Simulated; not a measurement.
Here is the system:

BaGaHO2:
```
BaGaHO2
1.0
    3.97577     0.00000     0.00000
    0.00000     3.97577     0.00000
    0.00000     0.00000     3.84706
Ba Ga O H
1 1 2 1
Direct
  0.50000   0.50000   0.50000
  0.00000   0.00000   0.00000
  0.50000   0.00000   0.00000
  0.00000   0.50000   0.00000
  0.00000   0.00000   0.50000
```

This is the PBEsol-relaxed structure.

Task: All from PBEsol (plane waves, PAW), unless another level is named. Predict the bulk modulus (Birch–Murnaghan fit).

Result: 122 GPa.

Task: And the highest zone-centre frequency (without LO–TO term)?

Result: 28.25 THz.

Space group P4/mmm. The start of the workflow was typed in or built on a structure type; neither database checked (COD, Materials Project) lists it. Its standing as an ambient phase is unchecked. The cell was relaxed with PBEsol under the symmetry of its start; phonons show weakly imaginary modes. Scalar-relativistic: spin–orbit coupling is off unless named, which matters more the heavier the elements.

Potentials: the earlier of the program's two PAW sets. The files were generated under PBE; for other functionals the program regenerates the frozen cores, and for LDA and PBEsol the local potential too.
